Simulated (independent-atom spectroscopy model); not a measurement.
# X-ray reflectivity of Ag / Co / CeO₂ / Ta / Si

Simulated: specular X-ray reflectivity by Parratt recursion with Névot-Croce roughness and Henke factors; no beam divergence or background; θ is the grazing angle of incidence, not 2θ. Photon energy 8047.8 eV; layers from the top.

```csv
layer,density (g/cm³),thickness (nm),roughness of its top (nm)
Ag,9.41,2.13,0.71
Co,7.98,5.22,0.66
CeO₂,6.88,39.8,0.26
Ta,15.62,16.8,0.79
Si,2.33,substrate,0.57
```

(θ (°), log₁₀ R): (0.070, -0.02), (0.090, -0.02), (0.110, -0.03), (0.130, -0.03), (0.150, -0.04), (0.170, -0.05), (0.190, -0.05), (0.210, -0.06), (0.230, -0.07), (0.250, -0.09), (0.270, -0.10), (0.290, -0.12), (0.310, -0.15), (0.330, -0.20), (0.350, -0.29), (0.370, -0.42), (0.390, -0.57), (0.410, -0.61), (0.430, -0.93), (0.450, -0.77), (0.470, -0.92), (0.490, -1.44), (0.510, -0.95), (0.530, -1.32), (0.550, -1.61), (0.570, -1.58), (0.590, -1.38), (0.610, -1.67), (0.630, -2.39), (0.650, -1.56), (0.670, -1.80), (0.690, -2.49), (0.710, -2.09), (0.730, -2.27), (0.750, -2.05), (0.770, -2.12), (0.790, -3.24), (0.810, -2.11), (0.830, -1.97), (0.850, -2.68), (0.870, -2.67), (0.890, -2.23), (0.910, -2.53), (0.930, -2.64), (0.950, -2.53), (0.970, -3.06), (0.990, -2.68), (1.010, -2.37), (1.030, -2.78), (1.050, -3.71), (1.070, -2.62), (1.090, -2.66), (1.110, -3.52), (1.130, -3.27), (1.150, -3.08), (1.170, -3.64), (1.190, -3.29), (1.210, -3.16), (1.230, -4.13), (1.250, -3.57)

The reflectivity stays below one half from 0.37° on. Away from its ends the grid shows 14 minima deeper than 0.02 in log₁₀ R, and log₁₀ R is -3.6 at 1.25°. Above the critical angle this step would barely resolve the fastest fringes.
